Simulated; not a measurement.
An input:

Input:
```yaml
crystal:
  lattice:
    - [-2.0226221201, 2.0226221201, 4.9282962337]
    - [2.0226221201, -2.0226221201, 4.9282962337]
    - [2.0226221201, 2.0226221201, -4.9282962337]
  atoms:
    - { symbol: Ca, position: [0.0, 0.0, 0.0] }
    - { symbol: P, position: [0.6344033607, 0.6344033607, 0.0] }
    - { symbol: P, position: [0.3655966393, 0.3655966393, 0.0] }
    - { symbol: Ru, position: [0.75, 0.25, 0.5] }
    - { symbol: Ru, position: [0.25, 0.75, 0.5] }
kpoints:
  mp_grid: { grid: [14, 14, 14] }
  band_path:
    path:
      - [[0.0, 0.0, 0.0], [0.0, 0.0, 0.5], [0.25, 0.25, 0.25], [0.0, 0.5, 0.0], [0.0, 0.0, 0.0], [0.5, 0.5, -0.5], [0.2921090946, 0.7078909054, -0.2921090946]]  # Γ-X-P-N-Γ-M-S
      - [[-0.2921090946, 0.2921090946, 0.2921090946], [0.0, 0.0, 0.0]]  # S_0-Γ
      - [[0.0, 0.0, 0.5], [-0.0842181893, 0.0842181893, 0.5]]  # X-R
      - [[0.5, 0.5, -0.0842181893], [0.5, 0.5, -0.5]]  # G-M
    npoints: 12
hamiltonian:
  xc: r2scan
  pseudopotentials: { kind: paw }
scf:
  n_extra_bands: 10
  convergence: { dr2_threshold: 0.0000000001 }
  occupations: { method: gaussian, width: 0.05 }
checkpoint: { write: metal.run }
output:
  forces: true
  stress: true
  eigenvalues: true
  cutoff_correction: 700 eV
  dos:
    e_range: [-15.0, 12.0]
    de: 0.05
    nscf_kmesh: { grid: [22, 22, 22] }
    projected: { site_lists: { cell: [Ca, P, Ru] } }
```

Task: How many symmetry operations and irreducible k-points will the run report?

Result: 16 operations, 244 of 2744 k-points.

Task: With a cutoff of 500 eV, how many plane waves at Γ?

Result: 2065.

It took around 5 core-minutes (rough) on shared server cores.

Space group I4/mmm. The first step of the workflow began from a Materials Project structure, measured or hypothetical; the Crystallography Open Database copy checked does not list it. Its standing as an ambient phase is unchecked. Symmetry was held in the r²SCAN relaxation; its stability against distortions is not shown here. No spin polarisation was allowed.

Potentials: the later of the program's two PAW sets.

The program is a plane-wave DFT code.
